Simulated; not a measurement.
Question: HfB$_{2}$ in space group P6/mmm (No. 191; Hf on 1a, B on 2d) is relaxed with PBE (plane waves, PAW). What lattice parameters of the conventional cell result?

Answer: a = 3.145 Å, c = 3.487 Å.

Question: Is it a metal or does it have a gap at this level?

Answer: No gap at this level.

Symmetry was held in the PBE relaxation; of distortions, only those at the zone centre were tested. The run is not spin-polarised. Spin–orbit coupling is left out wherever it is not named.

Potentials: the later of the program's two PAW sets.
